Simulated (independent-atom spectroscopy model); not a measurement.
## X-ray reflectivity of Si₃N₄ / LiNbO₃ / Cr / GaAs

Simulated: specular X-ray reflectivity by Parratt recursion with Névot-Croce roughness and Henke factors; no beam divergence or background; θ is the grazing angle of incidence, not 2θ. Photon energy 10000 eV; layers from the top.

```csv
layer,density (g/cm³),thickness (nm),roughness of its top (nm)
Si₃N₄,3.02,33.2,0.34
LiNbO₃,4.57,26.9,0.45
Cr,7.09,55.7,0.84
GaAs,5.32,substrate,0.91
```

```tsv
θ (°)	log₁₀ R
0.06	0.00
0.07	0.00
0.08	0.00
0.09	0.00
0.1	0.00
0.11	-0.01
0.12	-0.01
0.13	-0.01
0.14	-0.01
0.15	-0.01
0.16	-0.01
0.17	-0.01
0.18	-0.02
0.19	-0.02
0.2	-0.03
0.21	-0.09
0.22	-0.59
0.23	-0.13
0.24	-0.17
0.25	-0.88
0.26	-0.50
0.27	-0.68
0.28	-0.40
0.29	-0.34
0.3	-0.77
0.31	-1.56
0.32	-1.06
0.33	-1.18
0.34	-1.64
0.35	-1.87
0.36	-1.48
0.37	-1.23
0.38	-1.55
0.39	-2.42
0.4	-3.27
0.41	-2.02
0.42	-1.82
0.43	-2.53
0.44	-3.73
0.45	-2.73
```

The reflectivity stays below one half from 0.25° on. Away from its ends the grid shows 7 minima deeper than 0.02 in log₁₀ R, and log₁₀ R is -2.7 at 0.45°. Above the critical angle this step would barely resolve the fastest fringes.
